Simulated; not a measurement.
MnO$_{2}$:
```
MnO2
1.0
    2.84034     0.00000     0.00000
   -1.42017     2.45981     0.00000
    0.00000     0.00000     5.07907
Mn O
1 2
Direct
  0.00000   0.00000   0.50000
  0.66667   0.33333   0.31300
  0.33333   0.66667   0.68700
```
The run started spin-polarised and ended ferromagnetic.

Relaxed with PBEsol.

### Question
Give the optical modes at the zone centre with their infrared activity from DFPT, the unnamed program at the PBEsol level (PAW).

### Answer
Transverse frequencies, without the LO–TO term; a row sums one degenerate level.

```
ω (cm⁻¹)  degeneracy  IR ((D/Å)²/amu)     activity  symmetry
--------  ----------  ---------------  -----------  --------
426                2            80.43           IR        Eu
511                2             0.00  IR-inactive        Eg
581                1             0.00  IR-inactive       A1g
604                1             1.26           IR       A2u
```

### Question
How high does the top mode go among those that the LO–TO term moves?

### Answer
673 cm⁻¹ for q along x, 673 cm⁻¹ for q along y, 628 cm⁻¹ for q along z.

Space group P-3m1 (CdI2 type). The first step of the workflow began from a Materials Project structure, measured or hypothetical; the Crystallography Open Database copy checked does not list it. It is not the phase usual at ambient conditions (space group No. 136). The PBEsol relaxation kept the symmetry of its start; of distortions, only those at the zone centre were tested. Spin order of the final state: ferromagnetic, chosen from 5 collinear starts compared on coarse meshes (ties went to the first, and starts can fall back to one state), not a proven ground state. No Hubbard U is applied. A crystal of weakly bound layers computed without a dispersion correction: the cell and the soft elastic constants depend strongly on that.

Potentials: the later of the program's two PAW sets.
